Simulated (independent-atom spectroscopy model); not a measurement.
Angle-resolved photoemission from 5.3 nm In on MgO

Calculated: angle-resolved photoelectron peak ratio of a uniform film on a substrate, with effective attenuation lengths from TPP-2M inelastic mean free paths (nominal band gaps) corrected for elastic scattering by the single-scattering albedo, Dirac-Hartree-Slater cross sections, magic-angle geometry in the dipole approximation. Angles are from the surface normal. Film In (6.44 g/cm³) on MgO (3.58 g/cm³), photon energy 9251.7 eV, peaks In 2p3/2 (film) and Mg 1s (substrate).

Attenuation lengths: 9.12 nm for the film peak in the film, 12.7 nm for the substrate peak in the film and 12.8 nm in the substrate.

The ratio is R = R∞·[1 − exp(−d/(L_f cos θ))]/exp(−d/(L_s cos θ)), with L_f and L_s the first two lengths and R∞ = 5.063 the ratio of the bulk signals, which holds the third.

| emission angle (°) | film/substrate ratio |
| --- | --- |
| 0 | 3.39 |
| 10 | 3.45 |
| 20 | 3.64 |
| 30 | 4.01 |
| 40 | 4.64 |
| 45 | 5.12 |
| 50 | 5.77 |
| 55 | 6.67 |
